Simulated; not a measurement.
The calculation used DFT PBE, scalar-relativistic, plane waves, PAW. Collinear spin where magnetic atoms keep a moment.

A search for TiTl2Te3 relaxed 20 candidates briefly (structure types from databases with the species swapped, elements ordered on the sites of database types, cells proposed by chemical analogy and random cells on Wyckoff sites, of up to 12 atoms) and refined the best few, then tested the leader with random kicks.

Energies over the elements count from the elements' standard structures at the same level, with no fitted energy shifts.

Problem. What did the search find?

Solution. Space group P6_3/mcm (No. 193), hexagonal, a = 8.135 Å, c = 6.832 Å. Ti has 6 Te at 2.82 Å and 2 Ti at 3.42 Å; Tl is surrounded by 2 Tl at 3.42 Å and 6 Te at 3.43 Å; Te has 2 Ti at 2.82 Å and 4 Tl at 3.43 Å. It came from a cell proposed by chemical analogy (P6_3/mcm). The next of the refined candidates, in C2/m (No. 12), is level with it within the noise. Its energy over the elements is −0.48 eV/atom, and it has no gap on the mesh, with no moments. Its phonons weren't computed. With its atoms moved at random it came back. 2 candidates of the short list didn't finish refining.

```yaml
crystal:
  lattice:
    - [8.13472, 0.00000, 0.00000]
    - [-4.06736, 7.04488, 0.00000]
    - [0.00000, 0.00000, 6.83217]
  atoms:
    - { symbol: Ti, position: [0.00000, 0.00000, 0.00000] }
    - { symbol: Ti, position: [0.00000, 0.00000, 0.50000] }
    - { symbol: Tl, position: [0.33333, 0.66667, 0.00000] }
    - { symbol: Tl, position: [0.33333, 0.66667, 0.50000] }
    - { symbol: Tl, position: [0.66667, 0.33333, 0.50000] }
    - { symbol: Tl, position: [0.66667, 0.33333, 0.00000] }
    - { symbol: Te, position: [0.72455, 0.72455, 0.25000] }
    - { symbol: Te, position: [0.27545, 0.27545, 0.75000] }
    - { symbol: Te, position: [0.72455, 0.00000, 0.75000] }
    - { symbol: Te, position: [0.00000, 0.27545, 0.25000] }
    - { symbol: Te, position: [0.27545, 0.00000, 0.25000] }
    - { symbol: Te, position: [0.00000, 0.72455, 0.75000] }
```

It is the lowest that this search found, not a proven ground state; larger cells weren't tried, and a mixture of other phases may lie lower. These runs have no spin–orbit coupling, which can matter for Te and Tl. The reference form of Te is held partly by dispersion forces, which this level lacks. The runs of the search kept here took about 180 CPU minutes on Arm Neoverse V2, a shared host. Some candidate types were left out of the draw beforehand, so a known form may be missing.
